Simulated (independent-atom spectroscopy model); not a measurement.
X-ray reflectivity of GaN / ZnSe / SrTiO₃ / Si

Model calculation of the specular X-ray reflectivity by Parratt recursion with Névot-Croce roughness and Henke factors; no beam divergence or background; θ is the grazing angle of incidence, not 2θ. Photon energy 8047.8 eV; layers from the top.

```
 layer  density (g/cm³)  thickness (nm)  roughness of its top (nm)
   GaN             5.67            31.1                       0.29
  ZnSe             4.73            24.3                       0.32
SrTiO₃              5.1              18                       0.28
    Si             2.33       substrate                       0.46
```

(θ (°), log₁₀ R): (0.060, 0.00), (0.070, 0.00), (0.080, 0.00), (0.090, -0.01), (0.100, -0.01), (0.110, -0.01), (0.120, -0.01), (0.130, -0.01), (0.140, -0.01), (0.150, -0.01), (0.160, -0.01), (0.170, -0.01), (0.180, -0.01), (0.190, -0.01), (0.200, -0.02), (0.210, -0.02), (0.220, -0.02), (0.230, -0.02), (0.240, -0.02), (0.250, -0.02), (0.260, -0.03), (0.270, -0.03), (0.280, -0.03), (0.290, -0.04), (0.300, -0.05), (0.310, -0.08), (0.320, -0.10), (0.330, -0.26), (0.340, -0.59), (0.350, -0.67), (0.360, -1.27), (0.370, -0.84), (0.380, -0.76), (0.390, -1.00), (0.400, -1.13), (0.410, -1.11), (0.420, -1.38), (0.430, -2.02), (0.440, -1.52), (0.450, -1.24), (0.460, -1.32), (0.470, -1.70), (0.480, -1.82), (0.490, -1.49), (0.500, -1.40), (0.510, -1.58), (0.520, -2.12), (0.530, -2.49), (0.540, -1.98), (0.550, -1.83), (0.560, -1.96), (0.570, -2.16), (0.580, -2.05), (0.590, -1.86), (0.600, -1.85), (0.610, -2.06), (0.620, -2.48), (0.630, -2.53), (0.640, -2.22), (0.650, -2.14)

The reflectivity stays below one half from 0.34° on. Away from its ends the grid shows 6 minima deeper than 0.02 in log₁₀ R, and log₁₀ R is -2.1 at 0.65°.
